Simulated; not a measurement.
The relaxed structure here is a generated cell of GaP: the first start was made by placing the elements on the sites of a structure type, and the end was not matched to a known phase here, so it may be hypothetical. Known forms of GaP include space group No. 216.

One stationary structure of GaP. Space group Cmcm (No. 63). Calculation: PBE (plane waves to 420 eV, PAW, scalar-relativistic).

```xyz
8
Lattice="1.6496 -3.5255 0.0000 1.6496 3.5255 0.0000 0.0000 0.0000 13.2298" Properties=species:S:1:pos:R:3 pbc="T T T"
Ga     1.6496    -0.1655     2.0688
Ga     1.6496     0.1655     8.6837
Ga     1.6496     0.1655    11.1610
Ga     1.6496    -0.1655     4.5461
P      1.6496    -1.9175     7.4809
P      1.6496     1.9175     0.8660
P      1.6496     1.9175     5.7489
P      1.6496    -1.9175    12.3639
```

| Property | Result |
|---|---|
| Volume per atom | 19.24 Å³ |
| Band gap | no gap (metallic) |
| Density of states at the Fermi level | about 0.26 states/eV/atom (0.05 eV Fermi–Dirac broadening, 16×16×4 k-mesh) |
| Shortest distances | Ga–P 2.41 Å; P–P 2.41 Å; Ga–Ga 2.48 Å |
| k-mesh | 16×16×4 |

Band energies at high-symmetry points (eV from the Fermi level; labels of this space group; no spin-orbit coupling), from −5 eV up to 2.9 eV:

```csv
point,energies
Γ,-4.93 -2.62 -2.50 -1.41 -1.40 -1.35 -0.69 -0.55 -0.19 1.16 1.32 2.22 2.25 2.39 2.82
Y,-4.42 -4.20 -3.58 -2.14 -2.08 -1.79 -0.31 -0.17 1.01 1.37 1.68 2.54
C0,-4.95 -4.92 -4.16 -3.26 -2.14 -1.10 -1.09 -0.79 -0.52 1.91 2.11 2.77
Σ0,-4.95 -4.92 -4.16 -3.26 -2.14 -1.10 -1.09 -0.79 -0.52 1.91 2.11 2.77
Z,-3.11 -3.11 -2.53 -2.53 -1.41 -1.41 -0.70 -0.70 1.10 1.10 1.62 1.62 2.30 2.30
A0,-4.57 -4.57 -2.42 -2.42 -1.50 -1.50 -0.52 -0.52 2.51 2.51
E0,-4.57 -4.57 -2.42 -2.42 -1.50 -1.50 -0.52 -0.52 2.51 2.51
T,-4.03 -4.03 -3.16 -3.16 -2.11 -2.11 0.37 0.37 1.18 1.18 1.81 1.81
```

No spin polarisation in the result.

The run could not lose the symmetry of its start: the end is stationary, and may be a saddle point rather than a minimum.

It was reached from a disturbed copy of a P6₃/mmc (No. 194) cell, against which it lies -0.06 eV/atom.
